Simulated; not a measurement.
K2Se: a film clamped to a substrate

Level of theory: DFT PBE, scalar-relativistic, plane waves, PAW. Cutoff 420 eV, Γ-centred 6×6×6 k-points, Gaussian smearing of 0.05 eV. No spin polarisation. Energies are free energies at this smearing, counted from the undisturbed cell; pressure is positive in compression.

The undisturbed cell (as given, not relaxed at this level; it stands at 0.5 GPa):

```xyz
3
Lattice="0.0000 3.8380 3.8380 3.8380 0.0000 3.8380 3.8380 3.8380 0.0000" Properties=species:S:1:pos:R:3 pbc="T T T"
K     1.9190    1.9190    1.9190
K     5.7570    5.7570    5.7570
Se    0.0000    0.0000    0.0000
```

The cell (3 atoms, V0 = 113.07 Å³) is strained by p along both x and y and by q along z, fractional coordinates fixed. τp = (1/V0) ∂E/∂p = (σxx + σyy)(1 + p)(1 + q) and τq = (1/V0) ∂E/∂q = σzz(1 + p)², with tension positive.

| p | q | ΔE (meV/atom) | τp (GPa) | τq (GPa) |
| --- | --- | --- | --- | --- |
| 0.000 | 0.000 | 0.00 | -0.92 | -0.46 |
| -0.025 | 0.000 | 11.89 | -3.17 | -1.07 |
| 0.025 | 0.000 | 0.42 | 1.02 | 0.02 |
| 0.000 | -0.025 | 5.03 | -1.50 | -1.26 |
| 0.000 | 0.025 | -0.48 | -0.42 | 0.29 |

Task: Get the second derivatives of the energy density.

Result: Central differences give A = ∂τp/∂p = 84 GPa (C11 + C22 + 2 C12), C = ∂τq/∂q = 31 GPa (C33) and the cross term B = ∂τq/∂p = 21.8 GPa (C13 + C23); ∂τp/∂q = 21.7 GPa must equal B, and any difference shows higher-order terms. The ions are clamped. In a cubic crystal C11 = C = 31, C12 = B/2 = 10.9 GPa and A should be 2(C11 + C12) = 84 GPa; the bulk modulus is (C11 + 2 C12)/3 = 17.6 GPa.

Task: A film of this crystal grows with z along the normal on a substrate that imposes p. How does its thickness respond, and what does the misfit cost?

Result: Count p and q from the stress-free cell. A free surface needs τq = 0, so q = −(B/C) p = -0.70 p. The energy density left is (A − B²/C) p²/2 = M p², with the biaxial modulus M = 34 GPa; a misfit of 1 % costs 0.81 meV/atom, against 0.99 meV/atom if the thickness were held.

At p = 0.050 the energies along q are 14.9 (q = -0.050), 11.1 (q = -0.025), 11.4 (q = 0.000), 15.5 (q = 0.025), 23.2 (q = 0.050) meV/atom.

Task: Does the linear rule hold at this misfit?

Result: A parabola through the lowest point and its neighbours has its minimum at q = -0.014, 10.8 meV/atom. With the stress left in the starting cell, τp0 and τq0, linear elasticity gives q = −(τq0 + Bp)/C = -0.020 and E = V0(τp0 p + τq0 q + Ap²/2 + Bpq + Cq²/2)/N = 12.3 meV/atom. The energies differ by more than a tenth, so the quadratic law fails here: the gap holds the anharmonic part, with some error from the wide steps. Cubic terms also shift the vertex of so wide a parabola.

Timing: 25 of the runs behind this (PBE single point; inputs of 3 atoms) took 1 to 2.2 s of wall time each (median 1.9 s), on one thread (processor not recorded). Launch command: `dft run input.yaml --threads 1 --pin off --max-ram 1228MiB --backend cpu --events-out ev --progress --plain --runs-dir out`. The program was a development build.
